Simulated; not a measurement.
Input:

Input:
```yaml
crystal:
  lattice:
    - [-2.0547376702, 2.0547376702, 2.0547376702]
    - [2.0547376702, -2.0547376702, 2.0547376702]
    - [2.0547376702, 2.0547376702, -2.0547376702]
  atoms:
    - { symbol: Eu, position: [0.0, 0.0, 0.0], spin: 7.19 }
kpoints:
  mp_grid: { grid: [14, 14, 14] }
basis: { xc_grid: 2 }
hamiltonian:
  xc: lda
  pseudopotentials: { kind: paw }
magnetization: { spin_polarized: true }
scf:
  occupations: { method: gaussian, width: 0.1 }
relax:
  f_tol: 0.01
  max_steps: 60
  cell: { stress_tol: 0.008 }
output: { eigenvalues: true, populations: true }
```

Output (shortened):

```
WARN where an SCF of this run starts from atoms to list the orders of its open shells, Eu (site 0, from 0) starts with 6.32 μB on its 4f shell and 0.68 μB on …
Eu: projections on atomic orbitals take those of the free atom [Kr 4d10] 4f7 5s2 5p6 5d0 6s2, of charge +0.00 (hamiltonian.pseudopotentials.projection_atoms) …
Pseudopotential: Eu, paw, valence charge 17
Functional definition: SPW92
Crystal: 1 atoms, lattice volume = 34.700 Å³
Basis set: ecut = 420 eV, 675 PW (Γ), exchange–correlation on 48×48×48 points (8 copies of the dense FFT grid, shifted against one another)
Bands: 17, of which v1, the nominal top of the filled ones, is band 9 counted from 1 (8 counted from 0)
Symmetry: 48 space group operations
Space group: Im-3m (ITA 229), of the structure as read, at distance tolerance 3.3e-5 Å
k-points: 104 of 2744
Starting moments: Σ|m| = 7.19 μB on 1 of 1 site
Mixer restart at iter 1: flushing history
spin=Collinear: Kerker preconditioning applied to the charge; magnetization (m = ρ↑ − ρ↓) channel mixes plain (no charge-response kernel on spin).
SCF 1 converged in 10 iterations: F = -8565.639673 eV  dr2 = 2.50e-8
relax step   1: F+E_penalty+E_count = -8565.63967334 eV  Δ(F+E_penalty+E_count) = +0.000e0 eV  max|allowed force component| = 0.000e0 eV/Å  Δτ_max = 0.0000 Å  P = -0.065 GPa  Ω = 34.700 Å³  (10 SCF iters, dr2 threshold 1.00e-7 eV, accepted)
Crystal: 1 atoms, lattice volume = 34.647 Å³
Starting moments: Σ|m| = 7.19 μB on 1 of 1 site; this step starts from the density that it was given
spin=Collinear: Kerker preconditioning applied to the charge; magnetization (m = ρ↑ − ρ↓) channel mixes plain (no charge-response kernel on spin).
SCF 2 converged in 7 iterations: F = -8565.639718 eV  dr2 = 2.50e-11
relax step   2: F+E_penalty+E_count = -8565.63971798 eV  Δ(F+E_penalty+E_count) = -4.464e-5 eV  max|allowed force component| = 0.000e0 eV/Å  Δτ_max = 0.0000 Å  P = -0.036 GPa  Ω = 34.647 Å³  energy of the carried Pulay correction = +2.783e-5 eV  (7 SCF iters, …
Crystal: 1 atoms, lattice volume = 34.581 Å³
spin=Collinear: Kerker preconditioning applied to the charge; magnetization (m = ρ↑ − ρ↓) channel mixes plain (no charge-response kernel on spin).
SCF 3 converged in 8 iterations: F = -8565.639760 eV  dr2 = 4.12e-10
relax step   3: F+E_penalty+E_count = -8565.63976017 eV  Δ(F+E_penalty+E_count) = -4.219e-5 eV  max|allowed force component| = 0.000e0 eV/Å  Δτ_max = 0.0000 Å  P = +0.001 GPa  Ω = 34.581 Å³  energy of the carried Pulay correction = +6.281e-5 eV  (8 SCF iters, …
Crystal: 1 atoms, lattice volume = 34.581 Å³
spin=Collinear: Kerker preconditioning applied to the charge; magnetization (m = ρ↑ − ρ↓) channel mixes plain (no charge-response kernel on spin).
SCF 4 converged in 9 iterations: F = -8565.639687 eV  dr2 = 1.36e-14
relax step   4: F+E_penalty+E_count = -8565.63968686 eV  Δ(F+E_penalty+E_count) = +7.331e-5 eV  max|allowed force component| = 0.000e0 eV/Å  Δτ_max = 0.0000 Å  P = +0.001 GPa  Ω = 34.581 Å³  stress off target by 1.17e-3 GPa  SCF on the basis re-selected at …
the relaxation's final electronic state is not compared with the one that a single-point calculation of its input finds at the relaxed geometry …
SCF converged after 9 iterations
Magnetization: 7.1623 μB (12.0811 up, 4.9189 down)
Absolute magnetization: 7.1623 μB (∫|ρ↑−ρ↓|, with the PAW one-centre terms)
Spin contamination: 0.0047 ħ² per cell (⟨S²⟩ above its minimum at these occupations)
Per-site moments (μB) within atomic spheres: [6.9247396281239695]
Free energy (F): -8565.639687 eV
Harris-Foulkes:  -8565.639687 eV  (|F-HF|=1.82e-12)
Internal energy: -8565.634024 eV  (E = F + TS)
E sigma→0 (E₀):  -8565.636856 eV
Entropy (-TS):   -0.005662 eV (-5.662 meV/atom)
Fermi energy:    11.128650 eV
--- Per-component energies (eV) ---
  E_band       = -10.360337
  E_kinetic    = 354.266362
  E_local      = -1965.152109  (includes V_loc(G=0)·N_el)
  E_nonlocal   = 475.726597
  E_hartree    = 776.249576
  E_xc         = -176.499401
  E_vxc        = -203.517388  (∫ρ·V_xc dr)
  E_paw        = -6186.600324  (= ΣΔE_a)
  E_vpaw       = -224.182957  (= ΣTr[D̂ρ^β])
  E_aug_tail   =  0.000000  (compensation charges beyond the density's cutoff)
  E_ewald      = -1844.759614
  E_core_change = 1.134888  (= ΣΔE_core)
  E_smearing   = -0.005662  (= −TS)
  E_closure    = 0.000000  (closes the sum)
  Σ components = -8565.639687   (vs F -8565.639687, Δ=0.00e0)
--- Forces (eV/Å), atoms counted from 1 ---
  atom   1  Eu     0.00000000     0.00000000     0.00000000
  max |Σ_I F_I| component: 0.0 eV/Å
--- Stress (GPa, compression-positive) ---
        0.001168       0.000000       0.000000
        0.000000       0.001168       0.000000
        0.000000       0.000000       0.001168
  P = ⅓ Tr σ = 0.0012 GPa (0.012 kbar)
--- Band table (eV; the first three rows and the last of 208) ---
  k-point 0 ↑: bands = ["-30.2756", "-8.6376", "-8.6376", "-8.6376", "6.5965", "10.5326", "10.5326", "10.5326", "10.7943", "10.7943", "10.7943", "10.8569", "13.0491", "13.0491", "13.0491", "15.2125", "15.2125"]
  k-point 1 ↑: bands = ["-30.2716", "-8.6824", "-8.6511", "-8.6379", "6.7459", "10.5294", "10.5351", "10.5373", "10.7838", "10.7880", "10.7899", "10.8400", "12.9489", "13.0212", "13.2197", "15.0496", "15.2203"]
  k-point 2 ↑: bands = ["-30.2602", "-8.8057", "-8.6886", "-8.6389", "7.1692", "10.5210", "10.5413", "10.5518", "10.7558", "10.7571", "10.7793", "10.8206", "12.6859", "12.8724", "13.7070", "14.8055", "15.2546"]
  k-point 103 ↓: bands = ["-27.1895", "-7.0182", "-7.0182", "-7.0182", "10.3643", "10.3643", "14.8791", "14.8791", "14.8791", "14.8889", "15.3652", "15.3652", "15.3652", "18.7904", "18.7904", "18.7904", "18.7945"]
--- Relaxed structure (3 steps of the walk, 3 accepted, 1 SCFs on fresh bases) ---
  F+E_penalty+E_count = -8565.63968686 eV   max|allowed force component| = 0.000e0 eV/Å   (the final SCF, on the basis selected at the relaxed cell)
  cell:  # Å, volume = 34.5811 Å³
    - [-2.0523895016518967, 2.0523895016518967, 2.0523895016518967]
    - [2.0523895016518967, -2.0523895016518967, 2.0523895016518967]
    - [2.0523895016518967, 2.0523895016518967, -2.0523895016518967]
  atoms:
    - { symbol: Eu, position: [0.0, 0.0, 0.0] }
--- Löwdin populations: 1 site ---
  site symbol       q [e]    m [muB]
     0     Eu     16.9893     7.1578
  spilling = 0.000629 (of n_electrons = 17.000000)
```

Cost: about 40 core-seconds (a rough figure) on shared cores.

Symmetry was held in the LDA relaxation. The runs shown start from the moments given; the last run of the workflow is ferromagnetic, chosen from 3 collinear starts compared on coarse meshes (ties went to the first, and starts can fall back to one state), not a proven ground state. Textbook magnetic order: helical. The 4f shell is in the valence, and the state reached may lie above the lowest one. No Hubbard U is applied. Scalar-relativistic: spin–orbit coupling is off unless named, which matters more the heavier the elements.

Potentials: the later of the program's two PAW sets.

The program is a plane-wave DFT code.
